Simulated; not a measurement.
Given:

GdSe:
```xyz
2
Lattice="0.0000 2.9105 2.9105 2.9105 0.0000 2.9105 2.9105 2.9105 0.0000" Properties=species:S:1:pos:R:3 pbc="T T T"
Gd     0.0000     0.0000     0.0000
Se     2.9105     2.9105     2.9105
```
The run is spin-polarised, in the one order tried: ferromagnetic.

This is the r²SCAN-relaxed structure.

**Question.** All from the unnamed program at the r²SCAN level (PAW), unless another level is named. Give the Bader charges.

**Answer.** Gd +1.58, Se -1.58 e.

Space group Fm-3m (rock salt). The workflow started from an entry of the Crystallography Open Database (COD). Its standing as an ambient phase is unchecked. The cell was relaxed with r²SCAN under the symmetry of its start; whether a distortion lowers the energy is not shown. Magnetic state: ferromagnetic, the only order run, not a proven ground state. The cell computed holds one magnetic atom, so no antiferromagnetic order was within reach. Caveat: open 4f shells can settle in a state that is not the lowest. Other orbital occupations within this spin state were not tried. No Hubbard U is applied. Scalar-relativistic: spin–orbit coupling is off unless named, which matters more the heavier the elements.

Potentials: the later of the program's two PAW sets.
